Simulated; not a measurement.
Starting cell, SiO2 (space group Imma):

```
SiO2
1.0
   -2.61521     4.72572     4.44057
    2.61521    -4.72572     4.44057
    2.61521     4.72572    -4.44057
Si O
4 8
Direct
  0.92669   0.84379   0.08290
  0.07331   0.15621   0.91710
  0.26090   0.84379   0.41710
  0.73910   0.15621   0.58290
  0.12655   0.87655   0.25000
  0.87345   0.12345   0.75000
  0.78918   0.50000   0.78918
  0.21082   0.50000   0.21082
  0.21082   0.00000   0.71082
  0.78918   0.00000   0.28918
  0.00000   0.00000   0.00000
  0.50000   0.00000   0.50000
```

The atoms are displaced by Q × the pattern below (from a DFPT mode at Γ, largest move 1; Q in Å), at fixed cell.

| atom | x | y | z |
|---|---|---|---|
| Si1 | 0.392 | 0.000 | 0.000 |
| Si2 | -0.392 | 0.000 | 0.000 |
| Si3 | -0.392 | 0.000 | 0.000 |
| Si4 | 0.392 | 0.000 | 0.000 |
| O7 | 0.785 | 0.000 | -0.619 |
| O8 | -0.785 | 0.000 | 0.619 |
| O9 | -0.785 | 0.000 | -0.619 |
| O10 | 0.785 | 0.000 | 0.619 |

Atoms not listed stay in place.

Method: LDA (plane waves to 420 eV, PAW, scalar-relativistic). k mesh 6×6×6 (Γ-centred), Fermi-Dirac smearing 0.05 eV. E stands for the smeared free energy. SiO2 was relaxed with its symmetry unable to fall. This structure of SiO2 comes from the Materials Project and wasn't matched to a measured cell, so whether it has been observed is unchecked. Its DFPT phonons at Γ include an imaginary mode (57i cm⁻¹), so the undisplaced structure is a saddle point, held by its symmetry; the pattern above belongs to another mode. ΔE is measured from the undisplaced structure.

**Question.** What ΔE (meV/cell) does the calculation give at Q (Å) = -0.100, -0.067, 0.033, 0.067, 0.083?

**Answer.** 
```csv
Q (Å),ΔE (meV/cell)
-0.100,4.3
-0.067,1.8
0.033,0.4
0.067,1.8
0.083,2.9
```

(A displaced cell: forces are minus the slopes of the energy, force constants its curvatures, and phonons follow from these.)
